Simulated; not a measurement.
**Several inputs for Cs2PaF7**

Cell: a refined structure from the COD, taken as it stands.

Space group C2/c (No. 15); a = 14.4439, b = 7.2533, c = 8.2150 Å, β = 122.87°.

| site | Wyckoff | site symmetry | x | y | z |
| --- | --- | --- | --- | --- | --- |
| Cs | 8f | 1 | 0.1697 | 0.0127 | 0.1198 |
| Pa | 4e | 2 | 0.5000 | 0.9729 | 0.2500 |
| F7 | 8f | 1 | 0.5682 | 0.1205 | 0.5719 |
| F11 | 8f | 1 | 0.6054 | 0.2032 | 0.2868 |
| F15 | 8f | 1 | 0.3373 | 0.8813 | 0.0301 |
| F19 | 4e | 2 | 0.5000 | 0.6682 | 0.2500 |

One atom of each set is listed; the run and its k-mesh use a cell of 20 atoms with edges of 8.08, 8.08, 8.21 Å.

Reference run. Method: Kohn–Sham DFT, PBE, plane waves and PAW, scalar-relativistic, 420 eV cutoff, Γ-centred 4×4×3 k-points, Fermi–Dirac smearing 0.02 eV.

It gives V_zz (10²¹ V/m²) Pa 50.4 (η 0.43), F7 4.64 (η 0.50), Cs -3.98 (η 0.98), among others. Each of these runs changes the input as listed (caps on SCF iterations aside):

A. basis.ecutrho_ratio: not typed → 9
B. scf.mixing.algorithm: not typed → broyden; scf.mixing.beta: not typed → 0.1; basis.ecutwfc: not typed → 600 eV

**Question.** How does each run end, and how far do the gradients move?

**Answer.** 

```json
{"run": "A", "Pa V_zz (η)": "50.4 (0.43)", "F7 V_zz (η)": "4.65 (0.50)", "Cs V_zz (η)": "-3.97 (0.98)", "largest change of a gradient tensor, all atoms": "0.01", "note": "converged"}
{"run": "B", "Pa V_zz (η)": "50.4 (0.43)", "F7 V_zz (η)": "4.66 (0.50)", "Cs V_zz (η)": "-3.97 (0.98)", "largest change of a gradient tensor, all atoms": "0.02", "note": "converged"}
```

Run B moves them most, on F7 (V_zz from 4.64 to 4.66).

In run B the shift comes from basis.ecutwfc: the other keys steer the path to self-consistency or leave the density as it is.

On the reference run: The largest force is 0.4 eV/Å, so the atoms aren't at the calculated equilibrium and relaxing them would move these values. Spin–orbit coupling is left out, which shifts gradients on Pa by tens of per cent.

Run times: 3 timed runs behind this (inputs of 20 atoms) took 70 s to 2 min of wall time each, on one thread of Arm Neoverse V2. Launch command: `dft run input.yaml --threads 1 --pin off --max-ram 3072MiB --backend cpu --events-out ev --progress --plain --runs-dir out`. The hosts were shared, so the times are rough. The program was a development build.
